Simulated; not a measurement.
Unnamed-code input:

Unnamed-code input:
```yaml
crystal:
  lattice:
    - [0.0, 2.1341642057, 2.1341642057]
    - [2.1341642057, 0.0, 2.1341642057]
    - [2.1341642057, 2.1341642057, 0.0]
  atoms:
    - { symbol: Be, position: [0.25, 0.25, 0.25] }
    - { symbol: Be, position: [0.75, 0.75, 0.75] }
    - { symbol: C, position: [0.0, 0.0, 0.0] }
kpoints:
  mp_grid: { grid: [11, 11, 11] }
  band_path:
    path:
      - [[0.0, 0.0, 0.0], [0.5, 0.0, 0.5], [0.625, 0.25, 0.625]]  # Γ-X-U
      - [[0.375, 0.375, 0.75], [0.0, 0.0, 0.0], [0.5, 0.5, 0.5], [0.5, 0.25, 0.75], [0.5, 0.0, 0.5]]  # K-Γ-L-W-X
      - [VBM, CBM]
    npoints: 18
basis: { xc_grid: 2 }
hamiltonian:
  xc: lda
  pseudopotentials: { kind: paw }
scf:
  n_extra_bands: 8
  convergence: { dr2_threshold: 0.0000000001 }
  occupations: { method: fixed }
checkpoint: { write: static.run }
output:
  forces: true
  stress: true
  eigenvalues: true
  cutoff_correction: 700 eV
  dos:
    e_range: [-15.0, 12.0]
    de: 0.05
    nscf_kmesh: { grid: [17, 17, 17] }
    projected: { site_lists: { cell: [Be, C] } }
```

Output (shortened):

```
Pseudopotentials: kind: paw
Pseudopotential: Be, paw, valence charge 2
Pseudopotential: C, paw, valence charge 4
Functional definition: SPW92
Crystal: 3 atoms, lattice volume = 19.441 Å³
Basis set: ecut = 420 eV, 339 PW (Γ), exchange–correlation on 48×48×48 points (8 copies of the dense FFT grid, shifted against one another)
Bands: 12, of which v1, the nominal top of the filled ones, is band 4 counted from 1 (3 counted from 0)
Symmetry: 48 space group operations
Space group: Fm-3m (ITA 225), of the structure as read, at distance tolerance 2.7e-5 Å
k-points: 56 of 1331
PAW frozen core: Be, regenerated for the run's functional, and the local potential with it
PAW frozen core: C, regenerated for the run's functional, and the local potential with it
Initial wavefunctions: pseudopotential atomic-orbital guess
Eigensolver: davidson
Functional: x = slater, c = lda
SCF iter   1: F=—  HF=-420.358200 eV  |F-HF|=—  |Δ(HF+E_count)|=         —  Δρ=4.53e-3  dr2=2.26e-3  ethr=1.77e-3  ⟨swp⟩=4.5  Hψ=3721  notcnv=0  defer=271
all-band conjugate gradients solve this SCF's bands
preconditioner: auto → none
SCF iter   2: F=—  HF=-420.357160 eV  |F-HF|=—  |Δ(HF+E_count)|=   1.04e-3  Δρ=2.25e-3  dr2=3.64e-4  ethr=2.83e-5  ⟨swp⟩=1.8  Hψ=1167  notcnv=0  defer=327
SCF iter   3: F=—  HF=-420.356939 eV  |F-HF|=—  |Δ(HF+E_count)|=   2.21e-4  Δρ=5.91e-4  dr2=6.50e-5  ethr=4.56e-6  ⟨swp⟩=2.7  Hψ=795  notcnv=0  defer=314
SCF iter   4: F=—  HF=-420.356910 eV  |F-HF|=—  |Δ(HF+E_count)|=   2.89e-5  Δρ=2.35e-5  dr2=5.63e-8  ethr=8.12e-7  ⟨swp⟩=1.9  Hψ=679  notcnv=0  defer=138
SCF iter   5: F=—  HF=-420.356910 eV  |F-HF|=—  |Δ(HF+E_count)|=   4.39e-7  Δρ=6.15e-6  dr2=6.09e-9  ethr=7.04e-10  ⟨swp⟩=2.2  Hψ=749  notcnv=0  defer=138
SCF iter   6: F=-420.356910 eV  HF=-420.356910 eV  |F-HF|=2.67e-11  |Δ(HF+E_count)|=   2.56e-9  Δρ=5.46e-7  dr2=4.10e-11  ethr=1.25e-12  ⟨swp⟩=6.9  Hψ=3391  notcnv=0
SCF 1 converged in 6 iterations: F = -420.356910 eV  dr2 = 4.10e-11
NSCF: frozen V_eff on 16 k-points
NSCF: frozen V_eff on 16 k-points
NSCF: frozen V_eff on 16 k-points
NSCF: frozen V_eff on 5 k-points
NSCF: frozen V_eff on 5 k-points
NSCF: frozen V_eff on 11 k-points
NSCF: frozen V_eff on 9 k-points
NSCF: frozen V_eff on 5 k-points
NSCF: frozen V_eff on 11 k-points
NSCF: frozen V_eff on 4 k-points
NSCF: frozen V_eff on 6 k-points
NSCF: frozen V_eff on 4 k-points
NSCF: frozen V_eff on 6 k-points
NSCF: frozen V_eff on 4 k-points
NSCF: frozen V_eff on 6 k-points
NSCF: frozen V_eff on 4 k-points
NSCF: frozen V_eff on 4 k-points
NSCF: frozen V_eff on 2 k-points
NSCF: frozen V_eff on 129 k-points
NSCF: frozen V_eff on 165 k-points
SCF converged after 6 iterations
Free energy (F): -420.356910 eV
Harris-Foulkes:  -420.356910 eV  (|F-HF|=2.67e-11)
Internal energy: -420.356910 eV  (E = F + TS)
E sigma→0 (E₀):  -420.356910 eV
Estimated correction to a cutoff of 700 eV: -0.005067 eV
Fermi energy:    9.859953 eV
--- Per-component energies (eV) ---
  E_band       = 26.489539
  E_kinetic    = 138.109115
  E_local      = -87.191497  (includes V_loc(G=0)·N_el)
  E_nonlocal   = 37.229518
  E_hartree    = 26.790437
  E_xc         = -89.543039
  E_vxc        = -104.331964  (∫ρ·V_xc dr)
  E_paw        = -202.272884  (= ΣΔE_a)
  E_vpaw       = -10.906566  (= ΣTr[D̂ρ^β])
  E_aug_tail   = 0.000008  (compensation charges beyond the density's cutoff)
  E_ewald      = -243.601974
  E_core_change = 0.123407  (= ΣΔE_core)
  E_smearing   =  0.000000  (= −TS)
  E_closure    = 0.000000  (closes the sum)
  Σ components = -420.356910   (vs F -420.356910, Δ=0.00e0)
  [band-id]    e_kinetic+e_local+e_nonlocal+2·e_hartree+e_vxc+e_vpaw+e_augmentation_tail = 26.489487   (vs E_band 26.489539, Δ=-5.15e-5)
--- Forces (eV/Å), atoms counted from 1 ---
  atom   1  Be     0.00000000     0.00000000     0.00000000
  atom   2  Be     0.00000000     0.00000000     0.00000000
  atom   3  C      0.00000000     0.00000000     0.00000000
  max |Σ_I F_I| component: 7.40e-17 eV/Å
--- Stress (GPa, compression-positive) ---
       -0.003021       0.000000       0.000000
        0.000000      -0.003021       0.000000
        0.000000       0.000000      -0.003021
  P = ⅓ Tr σ = -0.0030 GPa (-0.030 kbar)
  The stress holds the Pulay correction. Without it, at fixed plane waves, as pw.x and ABINIT print it: P = -0.3804 GPa
  The stress includes an estimate of the error left by incomplete SCF convergence (largest component 0.0002 GPa).
--- Band table (eV; the first three rows and the last of 56) ---
  k-point 0: bands = ["-5.3172", "9.8600", "9.8600", "9.8600", "13.9652", "13.9652", "13.9652", "17.1872", "23.2056", "23.2056", "23.2056", "26.9550"]
  k-point 1: bands = ["-5.1835", "8.6970", "9.5856", "9.5856", "14.3579", "14.3579", "14.7663", "17.4358", "22.2893", "22.2893", "23.5816", "28.4858"]
  k-point 2: bands = ["-4.7856", "6.5674", "9.0347", "9.0347", "15.0836", "15.0836", "15.8300", "18.1152", "21.3136", "21.3136", "24.6304", "30.1795"]
  k-point 55: bands = ["-1.3091", "2.9886", "3.7473", "4.4820", "15.3283", "18.3806", "19.5765", "20.2669", "24.1477", "24.3592", "27.5396", "28.4917"]
  band table: 12 of 12 bands, residual norms ≤ 1.0e-3 eV
```

Cost: about 2.4 core-seconds (a rough figure) on shared cores.

The cell was relaxed with LDA under the symmetry of its start; phonons on a q-mesh show no instability.

Potentials: the later of the program's two PAW sets.

The unnamed code is a plane-wave DFT program.
